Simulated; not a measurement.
The start is a generated cell, In built in the AFLOW prototype A_tI8_139_h (as in C). Cell shape, volume and atoms are optimised at zero target pressure with r2SCAN (plane waves to 500 eV, PAW, scalar-relativistic). The first steps use a coarse 9×9×9 k-mesh.

Input geometry:
```
CELL_PARAMETERS angstrom
     -3.63218     3.63218     2.08524
      3.63218    -3.63218     2.08524
      3.63218     3.63218    -2.08524
ATOMIC_POSITIONS crystal
  In 0.17916 0.17916 0.35832
  In 0.82084 0.17916 0.00000
  In 0.17916 0.82084 0.00000
  In 0.82084 0.82084 0.64168
```

Task: What pressure does the first self-consistent step give?

Result: +19.3 GPa (positive: the cell is compressed).

Task: What is the largest force in the starting geometry, and on which atom (counted from 1)?

Result: 0.10 eV/Å, on In1, In2, In3, In4 (atoms numbered as listed).

Task: Does the structure survive the relaxation? Give the final space group.

Result: The space group goes from I4/mmm (No. 139) to Pm-3m (No. 221); the end is simple cubic type, with 1 atom in the primitive cell.

Task: How does the volume change?

Result: +2.6 %, from 27.51 to 28.22 Å³/atom.

Task: How do the shortest distances between atoms change?

Result: The closest pairs of elements (up to four, under 3.6 Å), start → end: In–In 2.54 → 3.04 Å.

Final values are on a 15×15×15 k-mesh of the relaxed cell. No spin polarisation in the result.

The run could not lose the symmetry of its start, so the end can be a saddle point.

The relaxed structure here is a generated cell of In: the first start was made by placing the elements on the sites of a structure type, and the end was not matched to a known phase here, so it may be hypothetical. Known forms of In include space group No. 139.
